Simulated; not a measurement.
A starting guess for PdRhN2:

```
CELL_PARAMETERS angstrom
      1.41541     0.81719     5.95270
     -1.41541     0.81719     5.95270
      0.00000    -1.63438     5.95270
ATOMIC_POSITIONS crystal
  Rh 0.50000 0.50000 0.50000
  Pd 0.00000 0.00000 0.00000
  N  0.88776 0.88776 0.88776
  N  0.11224 0.11224 0.11224
```

Spin-polarised; directions of the starting spins, atom by atom: ↑ 0 0 0.

**Question.** What pressure and largest force component does DFT-PBE with PAW potentials find here?

**Answer.** 49.0 GPa and 4.19 eV/Å.

**Question.** Cell and atoms are relaxed under the start's symmetry. What changes?

**Answer.** The volume grows by 14.9 % and the energy changes by -299 meV/atom; space group R-3m. Structure at the end of this first relaxation, on a coarse k-mesh:
```
CELL_PARAMETERS angstrom
      1.49735     0.86450     6.11392
     -1.49735     0.86450     6.11392
      0.00000    -1.72900     6.11392
ATOMIC_POSITIONS crystal
  Rh 0.50000 0.50000 0.50000
  Pd 0.00000 0.00000 0.00000
  N  0.89299 0.89299 0.89299
  N  0.10701 0.10701 0.10701
```

The start of the workflow was typed in or built on a structure type; neither database checked (COD, Materials Project) lists it. Its standing as an ambient phase is unchecked. The cell was relaxed with PBE under the symmetry of its start; whether a distortion lowers the energy is not shown. The workflow began spin-polarised and lost its moments. Its formation energy is positive at this level, so the cell may be metastable or incomplete.

Potentials: the later of the program's two PAW sets.
